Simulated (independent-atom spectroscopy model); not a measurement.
# X-ray reflectivity of NiO / MgO

Simulated: specular X-ray reflectivity by Parratt recursion with Névot-Croce roughness and Henke factors; no beam divergence or background; θ is the grazing angle of incidence, not 2θ. Photon energy 17479.3 eV; layers from the top.

```
layer  density (g/cm³)  thickness (nm)  roughness of its top (nm)
  NiO             6.07            2.21                       0.23
  MgO             3.58       substrate                       0.74
```

```
θ (°)  log₁₀ R
  0.1    -0.02
 0.15    -0.87
  0.2    -1.43
 0.25    -1.78
  0.3    -2.06
 0.35    -2.30
  0.4    -2.53
 0.45    -2.76
  0.5    -2.98
 0.55    -3.19
  0.6    -3.40
 0.65    -3.61
  0.7    -3.80
 0.75    -3.98
  0.8    -4.14
 0.85    -4.27
  0.9    -4.39
 0.95    -4.50
    1    -4.60
 1.05    -4.69
  1.1    -4.79
 1.15    -4.88
  1.2    -4.98
 1.25    -5.08
  1.3    -5.17
 1.35    -5.27
  1.4    -5.36
 1.45    -5.46
  1.5    -5.55
 1.55    -5.64
  1.6    -5.73
 1.65    -5.82
  1.7    -5.91
 1.75    -6.00
  1.8    -6.09
 1.85    -6.18
  1.9    -6.26
 1.95    -6.35
    2    -6.44
 2.05    -6.53
  2.1    -6.61
 2.15    -6.70
  2.2    -6.79
 2.25    -6.88
  2.3    -6.96
 2.35    -7.05
  2.4    -7.14
 2.45    -7.23
  2.5    -7.32
 2.55    -7.41
```

The reflectivity stays below one half from 0.15° on. Away from its ends the grid shows no minima deeper than 0.02 in log₁₀ R, and log₁₀ R is -7.4 at 2.55°.
